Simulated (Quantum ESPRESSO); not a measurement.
```xyz
5
Lattice="4.5034 0.0000 0.0000 0.0000 4.3619 0.0000 0.0000 0.0000 4.3619" Properties=species:S:1:pos:R:3 pbc="T T T"
Ba     0.0000     0.0000     0.0000
Li     2.2517     2.1809     2.1809
Cl     0.0000     2.1809     2.1809
F      2.2517     0.0000     2.1809
F      2.2517     2.1809     0.0000
```
The cell was made here from a computed Materials Project entry: one of 3 F replaced by Cl, cell and atoms relaxed (PBE without dispersion, pw.x of a modified build of Quantum ESPRESSO, symmetry kept). The parent is BaLiF3 in Pm-3m; whether this form has been observed was not checked. The swapped cell is a model, not a known phase. Stability against distortions was not tested.

A lattice sum over point charges, one formal value an element (Ba +2, Li +1, F -1, Cl -1), with no Sternheimer factor, costs far less than a self-consistent run. Taken along the main axis of each site's self-consistent tensor, it gives:

| site | V along that axis, point charges (a.u.) |
|---|---|
| Ba (atom 1) | -0.001 |
| Cl (atom 3) | 0.001 |
| F (atoms 4, 5) | 0.010 |

Task: How do the values of PBE PAW (JTH datasets; density from pw.x of Quantum ESPRESSO, gradients reconstructed from it by a script) compare?

Result: 
```
site  Vzz, PAW (a.u.)  PAW over point charges
----  ---------------  ----------------------
Ba              0.433                       –
Cl             -0.266                       –
F              -0.064                    -6.4
```
Along that axis the sign differs on F.  Cores are frozen. Against all-electron runs on small test molecules, this scheme's |Vzz| missed by −3 to −9 % on Cl, −6 to +4 % (−29 % in KF) on F. Ba had no test against all-electron runs. Spin–orbit coupling is left out, a limit on Ba.
